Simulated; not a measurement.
Total density of states per atom from DFT-PBEsol with PAW potentials, in 0.25 eV bins, energy from the Fermi level:

```
E (eV) | states/eV/atom
    -7.85 |  0.00
    -7.60 |  0.00
    -7.35 |  0.00
    -7.10 |  0.00
    -6.85 |  0.00
    -6.60 |  0.00
    -6.35 |  0.00
    -6.10 |  0.00
    -5.85 | #### 0.23
    -5.60 | ############### 0.81
    -5.35 | ############ 0.63
    -5.10 | ######### 0.49
    -4.85 | ######### 0.49
    -4.60 | ######## 0.46
    -4.35 | ####### 0.39
    -4.10 | ########## 0.55
    -3.85 | ########## 0.52
    -3.60 | #### 0.22
    -3.35 | ####### 0.36
    -3.10 | ### 0.18
    -2.85 | #### 0.22
    -2.60 | ##### 0.25
    -2.35 | ##### 0.29
    -2.10 | ############ 0.63
    -1.85 | ######### 0.48
    -1.60 | ######### 0.50
    -1.35 | ############# 0.72
    -1.10 | ##################### 1.12
    -0.85 | ####################### 1.23
    -0.60 | ####################### 1.26
    -0.35 | ####################### 1.26
    -0.10 | ####################### 1.24
     0.15 | ################## 0.95
     0.40 | ############### 0.83
     0.65 | ###################### 1.20
     0.90 | ############## 0.75
     1.15 | ################# 0.92
     1.40 | ####################### 1.22
     1.65 | ############################## 1.63
     1.90 | ################### 1.03
     2.15 | ################## 1.00
     2.40 | ############### 0.81
     2.65 | ########### 0.60
     2.90 | ############### 0.83
```

Problem. Pick the material that matches.
(A) LuAlN2, P3m1 (Lu on 1b, N on 1b, Al on 1c, N on 1c)
(B) SrTiO2F, P4/mmm (Sr on 1a, Ti on 1d, O on 2e, F on 1c)
(C) ScTi3N, anti-perovskite
(D) TiC2, P-3m1 (Ti on 1a, C on 2d)

Solution. C, ScTi3N, anti-perovskite. Within 0.5 eV of the Fermi level: Ti 3d 65 %, Sc 3d 22 %, outside the projected shells 7 %. Projections are on Löwdin-orthogonalised atomic valence shells; empty p or d shells of many metals are not among them.

Space group Pm-3m (anti-perovskite). The start of the workflow was typed in or built on a structure type; neither database checked (COD, Materials Project) lists it. Its standing as an ambient phase is unchecked. Symmetry was held in the PBEsol relaxation; whether a distortion lowers the energy is not shown. The workflow began spin-polarised and lost its moments.

Potentials: the earlier of the program's two PAW sets. The files were generated under PBE; for other functionals the program regenerates the frozen cores, and for LDA and PBEsol the local potential too.
